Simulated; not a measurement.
Input:

Input:
```yaml
crystal:
  lattice:
    - [3.976942072, 0.0, 0.0]
    - [0.0, 3.976942072, 0.0]
    - [0.0, 0.0, 3.976942072]
  atoms:
    - { symbol: Ba, position: [0.5, 0.5, 0.5] }
    - { symbol: Ti, position: [0.0, 0.0, 0.0] }
    - { symbol: O, position: [0.5, 0.0, 0.0] }
    - { symbol: O, position: [0.0, 0.5, 0.0] }
    - { symbol: O, position: [0.0, 0.0, 0.5] }
kpoints:
  mp_grid: { grid: [5, 5, 5] }
  band_path:
    path:
      - [[0.0, 0.0, 0.0], [0.0, 0.5, 0.0], [0.5, 0.5, 0.0], [0.0, 0.0, 0.0], [0.5, 0.5, 0.5], [0.0, 0.5, 0.0]]  # Γ-X-M-Γ-R-X
      - [[0.5, 0.5, 0.5], [0.5, 0.5, 0.0]]  # R-M
      - [[0.5, 0.5, 0.5], [0.0, 0.0, 0.0]]
    npoints: 5
hamiltonian:
  xc: hse06
  pseudopotentials: { paw: { folder: ./paw }, kind: paw }
scf:
  n_extra_bands: 8
  occupations: { method: fixed }
checkpoint: { write: static.run }
output:
  forces: true
  stress: true
  eigenvalues: true
  dos:
    e_range: [-15.0, 12.0]
    de: 0.05
    projected: { site_lists: { cell: [Ba, O, Ti] } }
```

Output (shortened):

```
WARN output.stress: scf.convergence.dr2_threshold = 1e-7 eV (the SCF's general default) is looser than the 5e-10 eV advised for a printed stress (1e-10 eV for …
WARN output.stress: scf.exx.energy_threshold = 1e-6 eV is looser than the 5e-8 eV advised for a stress under a hybrid functional (1e-8 eV for each atom of the …
Pseudopotential: Ba, paw, valence charge 10
Pseudopotential: Ti, paw, valence charge 12
Pseudopotential: O, paw, valence charge 6
Functional definition: HSE06
davidson cushion auto → on  (no smearing: the cushion is to keep the highest requested band from converging to the state above it …
Crystal: 5 atoms, lattice volume = 62.900 Å³
Basis set: ecut = 420 eV, 1237 PW (Γ), exchange–correlation on 54×54×54 points (8 copies of the dense FFT grid, shifted against one another)
Bands: 28, of which v1, the nominal top of the filled ones, is band 20 counted from 1 (19 counted from 0)
Symmetry: 48 space group operations
Space group: Pm-3m (ITA 221), of the structure as read, at distance tolerance 4.0e-5 Å
k-points: 10 of 125
SCF iter   1: F=—  HF=-10159.916710 eV  |F-HF|=—  |Δ(HF+E_count)|=         —  Δρ=4.91e-2  dr2=1.85e0  ethr=1.00e-1  ⟨swp⟩=5.7  Hψ=888  notcnv=0
preconditioner: auto → none
SCF iter   2: F=—  HF=-10159.772859 eV  |F-HF|=—  |Δ(HF+E_count)|=   1.44e-1  Δρ=3.90e-2  dr2=1.00e0  ethr=4.62e-3  ⟨swp⟩=5.0  Hψ=875  notcnv=0  defer=5
SCF iter   3: F=—  HF=-10159.738080 eV  |F-HF|=—  |Δ(HF+E_count)|=   3.48e-2  Δρ=2.77e-2  dr2=5.59e-1  ethr=2.51e-3  ⟨swp⟩=4.2  Hψ=733  notcnv=0  defer=2
SCF iter   4: F=—  HF=-10159.693989 eV  |F-HF|=—  |Δ(HF+E_count)|=   4.41e-2  Δρ=1.25e-2  dr2=1.13e-1  ethr=1.40e-3  ⟨swp⟩=2.2  Hψ=622  notcnv=0  defer=2
iter 5 solved again at ethr=1.04e-5 eV; its pass at ethr=2.82e-4 eV (dr2=4.14e-3 eV) is discarded
SCF iter   5: F=—  HF=-10159.698691 eV  |F-HF|=—  |Δ(HF+E_count)|=   4.70e-3  Δρ=2.74e-3  dr2=3.89e-3  ethr=1.04e-5  ⟨swp⟩=4.3  Hψ=1409  notcnv=0  defer=13
SCF iter   6: F=-10159.700754 eV  HF=-10159.700719 eV  |F-HF|=3.51e-5  |Δ(HF+E_count)|=   2.03e-3  Δρ=4.93e-4  dr2=1.11e-4  ethr=9.74e-6  ⟨swp⟩=3.3  Hψ=690  notcnv=0  defer=2
SCF 1 stopped early in 6 iterations: F = -10159.700754 eV  dr2 = 1.11e-4
Crystal: 5 atoms, lattice volume = 62.900 Å³
Exchange kernel: α = 0.2500, screened, ω = 0.2079 Å⁻¹, Wigner–Seitz truncation, v(0) = 1045.2319 eV·Å³, q-mesh 5×5×5, nearest image of the exchange supercell L …
Frozen-core exchange: fock
SCF iter   1: F=—  HF=-10163.801862 eV  |F-HF|=—  |Δ(HF+E_count)|=         —  Δρ=3.00e-2  dr2=8.57e-1  ethr=2.77e-6  ⟨swp⟩=8.0  Hψ=1580  notcnv=0
preconditioner: auto → none
SCF iter   2: F=—  HF=-10163.596331 eV  |F-HF|=—  |Δ(HF+E_count)|=   2.06e-1  Δρ=8.14e-3  dr2=3.85e-2  ethr=2.77e-6  ⟨swp⟩=6.9  Hψ=1298  notcnv=0
SCF iter   3: F=—  HF=-10163.614786 eV  |F-HF|=—  |Δ(HF+E_count)|=   1.85e-2  Δρ=3.58e-3  dr2=1.27e-2  ethr=2.77e-6  ⟨swp⟩=4.5  Hψ=1069  notcnv=0  defer=1
SCF iter   4: F=—  HF=-10163.612256 eV  |F-HF|=—  |Δ(HF+E_count)|=   2.53e-3  Δρ=1.24e-3  dr2=1.13e-3  ethr=2.77e-6  ⟨swp⟩=4.4  Hψ=928  notcnv=0
SCF iter   5: F=—  HF=-10163.612939 eV  |F-HF|=—  |Δ(HF+E_count)|=   6.83e-4  Δρ=8.19e-4  dr2=4.74e-4  ethr=2.42e-6  ⟨swp⟩=2.2  Hψ=622  notcnv=0  defer=1
SCF iter   6: F=-10163.612783 eV  HF=-10163.612827 eV  |F-HF|=4.43e-5  |Δ(HF+E_count)|=   1.12e-4  Δρ=1.37e-4  dr2=1.79e-5  ethr=1.11e-6  ⟨swp⟩=3.2  Hψ=675  notcnv=0  defer=1
SCF 2 stopped early in 6 iterations: F = -10163.612783 eV  dr2 = 1.79e-5
hybrid outer 1: dexx = +2.835e-2 eV, tail = 1.18e-4 eV
Crystal: 5 atoms, lattice volume = 62.900 Å³
Exchange kernel: α = 0.2500, screened, ω = 0.2079 Å⁻¹, Wigner–Seitz truncation, v(0) = 1045.2319 eV·Å³, q-mesh 5×5×5, nearest image of the exchange supercell L …
Frozen-core exchange: fock
SCF iter   1: F=—  HF=-10163.612042 eV  |F-HF|=—  |Δ(HF+E_count)|=         —  Δρ=1.88e-4  dr2=2.88e-5  ethr=1.48e-6  ⟨swp⟩=3.2  Hψ=660  notcnv=0
preconditioner: auto → none
SCF iter   2: F=—  HF=-10163.612038 eV  |F-HF|=—  |Δ(HF+E_count)|=   4.69e-6  Δρ=3.24e-5  dr2=9.47e-7  ethr=6.06e-8  ⟨swp⟩=4.1  Hψ=729  notcnv=0  defer=1
SCF iter   3: F=—  HF=-10163.612040 eV  |F-HF|=—  |Δ(HF+E_count)|=   2.34e-6  Δρ=2.82e-5  dr2=5.57e-7  ethr=1.05e-9  ⟨swp⟩=4.9  Hψ=1023  notcnv=0  defer=1
SCF iter   4: F=—  HF=-10163.612040 eV  |F-HF|=—  |Δ(HF+E_count)|=   1.07e-7  Δρ=5.13e-6  dr2=2.40e-8  ethr=1.05e-9  ⟨swp⟩=4.0  Hψ=725  notcnv=0
SCF iter   5: F=-10163.612040 eV  HF=-10163.612040 eV  |F-HF|=1.06e-9  |Δ(HF+E_count)|=   3.48e-9  Δρ=1.57e-6  dr2=8.59e-9  ethr=4.66e-11  ⟨swp⟩=3.9  Hψ=763  notcnv=0
SCF 3 converged in 5 iterations: F = -10163.612040 eV  dr2 = 8.59e-9
  Residual-converged pass: ⟨swp⟩=2.9  Hψ=574  notcnv=0  max |occ|·‖R‖ = 2.2e-6 eV (tolerance 2.4e-6 eV)  dr2=8.55e-9  dr2_onsite=1.03e-10  max |Δocc| = 0.0e0
hybrid outer 2: dexx = +2.146e-6 eV, tail = 5.64e-8 eV, Δε = 2.53e-3 eV (about 6.06e-5 eV left of the loop's levels)
NSCF: frozen V_eff on 38 k-points
hybrid SCF converged: 2 outer / 11 inner (+6 warm-up), last move |dexx| = 2.15e-6 eV, tail = 5.64e-8 eV
Stability not checked (fock_operator)
Free energy (F): -10163.612040 eV
Frozen-core exchange: fock
Harris-Foulkes:  -10163.612040 eV  (|F-HF|=1.06e-9)
Internal energy: -10163.612040 eV  (E = F + TS)
E sigma→0 (E₀):  -10163.612040 eV
Fermi energy:    9.454381 eV
--- Per-component energies (eV) ---
  E_band       = -213.664843
  E_kinetic    = 950.350424
  E_local      = -2136.520117  (includes V_loc(G=0)·N_el)
  E_nonlocal   = 300.101310
  E_hartree    = 821.279992
  E_xc         = -428.034577
  E_vxc        = -442.098114  (∫ρ·V_xc dr)
  E_exx        = -117.160721  (= α·E_x^exact, valence–valence)
  E_paw        = -6714.231240  (= ΣΔE_a)
  E_vpaw       = -293.739420  (= ΣTr[D̂ρ^β])
  E_aug_tail   = 0.002211  (compensation charges beyond the density's cutoff)
  E_ewald      = -2838.999172
  E_core_change = -0.400148  (= ΣΔE_core)
  E_smearing   =  0.000000  (= −TS)
  E_closure    = -0.000002  (closes the sum)
  Σ components = -10163.612040   (vs F -10163.612040, Δ=0.00e0)
  [band-id]    e_kinetic+e_local+e_nonlocal+2·e_hartree+e_vxc+2·e_exx+e_vpaw+e_augmentation_tail = -213.665163   (vs E_band -213.664843, Δ=-3.20e-4)
--- Forces (eV/Å), atoms counted from 1 ---
  atom   1  Ba     0.00000000     0.00000000     0.00000000
  atom   2  Ti     0.00000000     0.00000000     0.00000000
  atom   3  O      0.00000000     0.00000000     0.00000000
  atom   4  O      0.00000000     0.00000000     0.00000000
  atom   5  O      0.00000000     0.00000000     0.00000000
  max |Σ_I F_I| component: 0.0 eV/Å
--- Stress (GPa, compression-positive) ---
        0.016900       0.000000       0.000000
        0.000000       0.016900       0.000000
        0.000000       0.000000       0.016900
  P = ⅓ Tr σ = 0.0169 GPa (0.169 kbar)
--- Band table (eV; the first three rows and the last of 10) ---
  k-point 0: bands = ["-51.3344", "-25.9150", "-25.9150", "-25.9150", "-16.4135", "-8.9818", "-8.3067", "-8.3067", "-0.5943", "-0.5943", "-0.5943", "7.0207", "7.0207", "7.0207", "8.2927", "8.2927", "8.2927", "9.4544", "9.4544", "9.4544", "12.7732", "12.7732", …
  k-point 1: bands = ["-51.3342", "-25.9345", "-25.9136", "-25.9136", "-16.3587", "-9.0309", "-8.2945", "-8.2344", "-0.5186", "-0.5186", "-0.4179", "6.3414", "6.8909", "6.8909", "7.9387", "7.9387", "7.9977", "8.5602", "9.1888", "9.1888", "12.8247", "13.5188", …
  k-point 2: bands = ["-51.3339", "-25.9657", "-25.9114", "-25.9114", "-16.2668", "-9.2216", "-8.2746", "-7.9766", "-0.3888", "-0.3888", "-0.1311", "5.2612", "6.5515", "6.5515", "7.5797", "7.5817", "7.6210", "7.6210", "8.8484", "8.8484", "12.9113", "14.5682", …
  k-point 9: bands = ["-51.3328", "-25.9570", "-25.9568", "-25.9568", "-16.0935", "-8.2087", "-8.0518", "-8.0518", "-1.2913", "-1.2913", "-1.0541", "4.7984", "5.4192", "5.4192", "6.6679", "7.0332", "7.0332", "9.2490", "9.2490", "9.3847", "15.3464", "15.3468", …
```

Cost: around 8 core-minutes (rough) on shared cores.

This is a known high-temperature phase of the composition, computed here at zero pressure and temperature. The cell was relaxed with HSE06 under the symmetry of its start; whether a distortion lowers the energy is not shown. No spin polarisation was allowed. Spin–orbit coupling is left out wherever it is not named.

Potentials: the earlier of the program's two PAW sets. The files were generated under PBE; for other functionals the program regenerates the frozen cores, and for LDA and PBEsol the local potential too.

The program is a plane-wave DFT code.
